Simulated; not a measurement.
Crystals of one structure type (ReO3 type), relaxed and computed with DFT-PBE with PAW potentials.

| crystal | a (Å) | ΔH_f (eV/atom) | spin order, net moment (μB/atom) |
|---|---|---|---|
| NbN3 | [?] | [?] | [?] |
| NbO3 | 3.951 | -2.03 | ferrimagnetic; net 0.14 |
| RuN3 | 3.809 | 1.75 | ferrimagnetic; net 0.07 |
| TaN3 | 4.074 | 1.08 | run without spin polarisation, which can't show a moment |

### Question
Complete the blanks.

### Answer

- NbN3, a (Å): 4.110
- NbN3, ΔH_f (eV/atom): 1.20
- NbN3, spin order, net moment (μB/atom): ferrimagnetic; net 0.73

Spin orders computed, not proven ground states: NbN3, ReO3 type ferrimagnetic; NbO3, ReO3 type ferrimagnetic; RuN3, ReO3 type ferrimagnetic. Typed or built starts, not in the databases checked: NbN3, ReO3 type; NbO3, ReO3 type; RuN3, ReO3 type; TaN3, ReO3 type. All cells were relaxed under the symmetry of their starts (and spin orders); stability against distortions was not tested throughout. Named crystals with no word on spin ran without spin polarisation. Scalar-relativistic: spin–orbit coupling is off unless named, which matters more the heavier the elements.

Potentials: the earlier of the program's two PAW sets.

Formation energies count from the lowest solids of the elements computed at the same level, not from gases.
